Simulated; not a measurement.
ZnGeP$_{2}$ (chalcopyrite)

```yaml
crystal:
  lattice:
    - [-2.74995, 2.74995, 5.42220]
    - [2.74995, -2.74995, 5.42220]
    - [2.74995, 2.74995, -5.42220]
  atoms:
    - { symbol: Zn, position: [0.75000, 0.25000, 0.50000] }
    - { symbol: Zn, position: [0.00000, 0.00000, 0.00000] }
    - { symbol: Ge, position: [0.25000, 0.75000, 0.50000] }
    - { symbol: Ge, position: [0.50000, 0.50000, 0.00000] }
    - { symbol: P, position: [0.12838, 0.12500, 0.50338] }
    - { symbol: P, position: [0.62162, 0.62500, 0.49662] }
    - { symbol: P, position: [0.37500, 0.87162, 0.99662] }
    - { symbol: P, position: [0.87500, 0.37838, 0.00338] }
```

The slice is a (001) plane (indices of the conventional cell) through the point (0.750, 0.250, 0.500) (fractional), spanned by u = [101] and v = [011] in vectors of this cell: u (5.50 Å) and v (5.50 Å, at 90° to u). It covers one period; positions are fractions (u, v).

Calculation: PBE (plane waves to 420 eV, PAW, scalar-relativistic). k mesh 9×9×9. These are valence fields of a PAW run, semicore shells included where kept as valence: close to a nucleus they are smooth pseudo fields. Relaxed ZnGeP2 has the space group of a phase filed in the COD or a table of measured cells, and wasn't matched to it further. ZnGeP2 was relaxed with its symmetry unable to fall.

Three fields on this plane, each scaled to ten steps between its own extremes (0 low, 9 high; the total valence density on a logarithmic scale, the potential cut 8 eV below its top; x marks points blanked near nuclei; v = 0 in the bottom row):

Map A
```
|xxxx4799999999873xxx|
|xxxx5789999999875xxx|
|xxx467889998887764xx|
|33567777888777777654|
|77777666655566667777|
|98877664200024667889|
|99987641xxxxx1467899|
|9998762xxxxxxx268999|
|9998750xxxxxxx058999|
|9999850xxxxxxx058999|
|9999850xxxxxxx057899|
|9999862xxxxxxx267899|
|99987641xxxxx1467899|
|99887664200024667788|
|77777666655566667777|
|34567777778887777653|
|xxx467788899988764xx|
|xxxx5789999999875xxx|
|xxxx3789999999974xxx|
|xxxx3799999999973xxx|
```

Map B
```
|xxxx5432100000123xxx|
|xxxx7754210000135xxx|
|xxx799853100012577xx|
|33579986421001479975|
|32357886431113589974|
|11124566543234688853|
|10011345xxxxx5666542|
|0000013xxxxxxx544321|
|0000012xxxxxxx432110|
|0000113xxxxxxx311000|
|0011234xxxxxxx210000|
|0123445xxxxxxx310000|
|12456665xxxxx5431100|
|13588864323456654211|
|34799853111346887532|
|35799741001246899753|
|xxx775210001358997xx|
|xxxx5310000124577xxx|
|xxxx3210000012345xxx|
|xxxx3311000001133xxx|
```

Map C
```
|xxxx3431000001233xxx|
|xxxx4653100001354xxx|
|xxx478853100135774xx|
|33479997532234799743|
|33579998765557899864|
|22357899876679999853|
|11134799xxxxx9987531|
|0001357xxxxxxx875310|
|0000256xxxxxxx763100|
|0000256xxxxxxx652000|
|0001367xxxxxxx652000|
|0013578xxxxxxx753100|
|11357899xxxxx9974311|
|23589999766789987532|
|34689987555678999753|
|33479974322357999743|
|xxx477531001358874xx|
|xxxx4531000013564xxx|
|xxxx3321000001343xxx|
|xxxx3321000001233xxx|
```

Q: Assign the maps to these fields: density of the highest valence band (whole band, smooth part); electron localisation function (ELF); electrostatic potential energy of an electron, from the cell's mean.

A: A is the electrostatic potential energy of an electron, from the cell's mean; B is the density of the highest valence band (whole band, smooth part); C is the electron localisation function (ELF).
